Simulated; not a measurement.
SnF4:
```
CELL_PARAMETERS angstrom
     -2.08037     2.08037     4.38942
      2.08037    -2.08037     4.38942
      2.08037     2.08037    -4.38942
ATOMIC_POSITIONS crystal
  Sn 0.00000 0.00000 0.00000
  F  0.21629 0.21629 0.00000
  F  0.78371 0.78371 0.00000
  F  0.50000 0.00000 0.50000
  F  0.00000 0.50000 0.50000
```

Relaxed with PBE. Special points in fractions of this cell's reciprocal vectors: Γ (0.000, 0.000, 0.000); X (0.000, 0.000, 0.500); P (0.250, 0.250, 0.250); N (0.000, 0.500, 0.000); M (0.500, 0.500, -0.500); S (0.306, 0.694, -0.306); S0 (-0.306, 0.306, 0.306); R (-0.112, 0.112, 0.500); G (0.500, 0.500, -0.112).

Task: List the band energies nearest the valence-band maximum at these points for plane-wave PAW PBE.

Result: In eV from the valence-band maximum; about four levels below and three above (degenerate sets whole), none deeper than 8.9 eV; … stands for higher levels left out; points with the same levels are listed once.

```
k                    below         above
-  -----------------------  ------------
Γ  -0.93 -0.93 -0.26 -0.26  3.25 10.87 …
X   -1.05 -0.57 -0.38 0.00   7.22 8.50 …
P  -1.01 -1.01 -0.12 -0.12        7.22 …
N  -0.76 -0.60 -0.55 -0.36   5.54 8.88 …
M  -0.88 -0.88 -0.19 -0.19   4.10 9.93 …
S  -0.82 -0.69 -0.43 -0.23   5.34 9.31 …
R  -1.21 -0.54 -0.39 -0.02   6.46 9.22 …
```

Space group I4/mmm. The workflow started from an entry of the Crystallography Open Database (COD). Its standing as an ambient phase is unchecked. The PBE relaxation kept the symmetry of its start; its stability against distortions is not shown here. The volume lies over 15 % above that of the usual cell of this phase: another minimum, or an error of the functional. A crystal of weakly bound layers computed without a dispersion correction: the cell and the soft elastic constants depend strongly on that. Scalar-relativistic: spin–orbit coupling is off unless named, which matters more the heavier the elements.

Potentials: the later of the program's two PAW sets.
